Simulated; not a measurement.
# CrRh₅: course of a relaxation

These are results of DFT r2SCAN, scalar-relativistic, plane waves, PAW, not measurements. (500 eV cutoff, 12×12×8 k-mesh, Gaussian smearing of 0.10 eV, collinear spin)

What was changed in YRh5: Y → Cr on all its sites, cell and atoms relaxed.

With moments and this functional the run may sit in a state above the lowest one.

Command:

```bash
dft run input.yaml --threads 1 --pin off --max-ram 2560MiB --backend cpu --events-out ev --progress --plain --runs-dir out
```

Input:

```yaml
crystal:
  lattice:
    - [5.021344641, 0.0, 0.0]
    - [-2.5106723205, 4.3486120203, 0.0]
    - [0.0, 0.0, 4.3646401629]
  atoms:
    - { symbol: Cr, position: [0.0, 0.0, 0.0], spin: 4.12 }
    - { symbol: Rh, position: [0.3333333333, 0.6666666667, 0.0], spin: -0.73 }
    - { symbol: Rh, position: [0.6666666667, 0.3333333333, 0.0], spin: -0.73 }
    - { symbol: Rh, position: [0.5, 0.0, 0.5], spin: -0.62 }
    - { symbol: Rh, position: [0.5, 0.5, 0.5], spin: -0.62 }
    - { symbol: Rh, position: [0.0, 0.5, 0.5], spin: -0.62 }
basis:
  ecutwfc: 500
kpoints:
  mp_grid: { grid: [12, 12, 8] }
hamiltonian:
  xc: r2scan
scf:
  occupations: { method: gaussian, width: 0.1 }
output:
  forces: true
  stress: true
  eigenvalues: true
  populations: true
magnetization:
  spin_polarized: true
relax:
  adjacent_minimum: "off"
  f_tol: 0.01
  max_steps: 60
  cell: { stress_tol: 0.1 }
```

F is the free energy. Steps run on the plane waves of an earlier cell, but the last one, and at times one on the way, on a freshly chosen basis, so a repeated geometry can differ a little in energy.

Steps:

| step | F − F(1) (eV) | largest force component (eV/Å) | V (Å³/atom) | P (GPa) |
| --- | --- | --- | --- | --- |
| 1 | 0.0000 | 0.000 | 15.884 | -1.00 |
| 2 | -0.0020 | 0.000 | 15.752 | 0.64 |
| 3 | -0.0025 | 0.000 | 15.802 | 0.02 |
| 4 | -0.0024 | 0.000 | 15.802 | 0.02 |

Relaxed structure:

```yaml
crystal:
  lattice:
    - [5.01925, 0.00000, 0.00000]
    - [-2.50962, 4.34680, 0.00000]
    - [0.00000, 0.00000, 4.34577]
  atoms:
    - { symbol: Cr, position: [0.00000, 0.00000, 0.00000] }
    - { symbol: Rh, position: [0.33333, 0.66667, 0.00000] }
    - { symbol: Rh, position: [0.66667, 0.33333, 0.00000] }
    - { symbol: Rh, position: [0.50000, 0.00000, 0.50000] }
    - { symbol: Rh, position: [0.50000, 0.50000, 0.50000] }
    - { symbol: Rh, position: [0.00000, 0.50000, 0.50000] }
```

It takes space group P6/mmm (No. 191, hexagonal). Conventional cell: a = 5.019 Å, b = 5.019 Å, c = 4.346 Å, α = 90.00°, β = 90.00°, γ = 120.00°. Cr (site symmetry 6/mmm) has 18 Rh at 2.90 to 3.32 Å as nearest neighbours. Rh (site symmetry -6m2) has 9 Rh at 2.61 to 2.90 Å and 3 Cr at 2.90 Å as nearest neighbours. Rh (site symmetry mmm) is surrounded by 8 Rh at 2.51 to 2.61 Å.

The run converged. It took 13 min on 1 thread of Arm Neoverse V2 (shared host), peak memory 1.3 GiB.